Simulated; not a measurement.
The relaxed structure here is a generated cell of V3Si: the first start was made by placing the elements on the sites of a structure type, and the end was not matched to a known phase here, so it may be hypothetical. Known forms of V3Si include space group No. 223.

The end point of a relaxation of V₃Si. Space group Pmm2 (No. 25). All values below come from PBEsol (plane waves to 420 eV, PAW, scalar-relativistic).

```cif
data_Si2V6
_chemical_formula_sum 'V6 Si2'
_space_group_name_H-M_alt 'Pmm2'
_space_group_IT_number 25
_space_group_name_Hall 'P 2 -2'
_cell_length_a 4.48012
_cell_length_b 4.76650
_cell_length_c 4.81448
_cell_angle_alpha 90.000
_cell_angle_beta 90.000
_cell_angle_gamma 90.000
loop_
_space_group_symop_operation_xyz
  'x, y, z'
  '-x, -y, z'
  '-x, y, z'
  'x, -y, z'
loop_
_atom_site_label
_atom_site_type_symbol
_atom_site_symmetry_multiplicity
_atom_site_Wyckoff_symbol
_atom_site_fract_x
_atom_site_fract_y
_atom_site_fract_z
_atom_site_occupancy
V1 V 1 c 0.50000 0.00000 0.74903 1
Si1 Si 1 c 0.50000 0.00000 0.24572 1
V2 V 2 f 0.23748 0.50000 0.98934 1
V3 V 2 g 0.00000 0.24710 0.50318 1
V4 V 1 a 0.00000 0.00000 0.00688 1
Si2 Si 1 d 0.50000 0.50000 0.51331 1
```

```json
{
 "volume_per_atom": "12.85 Å³",
 "band_gap": "no gap (metallic)",
 "Density of states at the Fermi level": "about 0.96 states/eV/atom (0.05 eV Fermi–Dirac broadening, 11×10×10 k-mesh)",
 "shortest_distances": "V–V 2.13 Å; Si–V 2.39 Å; Si–Si 2.71 Å",
 "k-mesh": "11×10×10"
}
```

Band energies at high-symmetry points (eV from the Fermi level; labels of this space group; no spin-orbit coupling), from −5 eV up to 1.3 eV:

```json
[
 {"point": "Γ", "energies": "-4.65 -4.22 -3.58 -3.29 -3.22 -2.97 -2.34 -2.34 -2.05 -1.92 -1.54 -1.30 -1.27 -1.23 -1.04 -0.79 -0.28 -0.23 0.96 1.19"},
 {"point": "X", "energies": "-4.05 -3.63 -3.26 -2.52 -2.22 -1.98 -1.74 -1.69 -1.66 -1.49 -1.37 -1.09 -1.06 -0.43 -0.39 -0.10 -0.03 0.56 0.62 0.85"},
 {"point": "S", "energies": "-4.87 -4.62 -3.79 -3.25 -2.57 -2.25 -2.19 -2.09 -1.85 -1.36 -1.34 -0.93 -0.67 -0.48 -0.31 0.07 0.13 0.14 0.54 0.63 0.70 0.75 0.86 1.20"},
 {"point": "Y", "energies": "-3.72 -3.66 -3.58 -3.38 -3.16 -3.13 -2.68 -2.32 -1.77 -1.64 -1.58 -1.24 -1.11 -0.69 -0.50 -0.21 -0.15 0.09 0.25 1.07 1.25"},
 {"point": "Z", "energies": "-4.08 -3.78 -3.62 -3.11 -2.98 -2.35 -2.32 -1.98 -1.82 -1.54 -1.52 -1.38 -1.13 -0.37 -0.36 -0.23 0.19 0.44 0.92 1.26"},
 {"point": "U", "energies": "-4.31 -4.16 -3.88 -3.07 -2.77 -2.76 -1.87 -1.80 -1.37 -1.09 -1.05 -0.78 -0.76 -0.22 -0.22 0.17 0.23 0.41 0.75 1.02 1.29"},
 {"point": "R", "energies": "-4.96 -4.68 -4.46 -4.19 -2.53 -2.43 -1.94 -1.82 -1.74 -1.74 -1.53 -1.33 -0.87 -0.30 -0.24 -0.06 -0.04 0.10 0.37 0.41 0.70 0.81"},
 {"point": "T", "energies": "-3.39 -3.04 -3.01 -2.93 -2.38 -2.37 -2.05 -1.63 -1.45 -1.17 -0.71 -0.53 -0.31 -0.21 -0.05 0.12 0.62 0.88 1.03 1.05"}
]
```

The run was made without spin polarisation, so magnetic states were not tried.

The run could not lose the symmetry of its start: the end is stationary, and may be a saddle point rather than a minimum.

It was reached from a Pm-3n (No. 223) cell (A15 (Cr3Si type)) in which one V and one Si atom had swapped sites. Against the ordered A15 cell it lies +0.20 eV/atom.
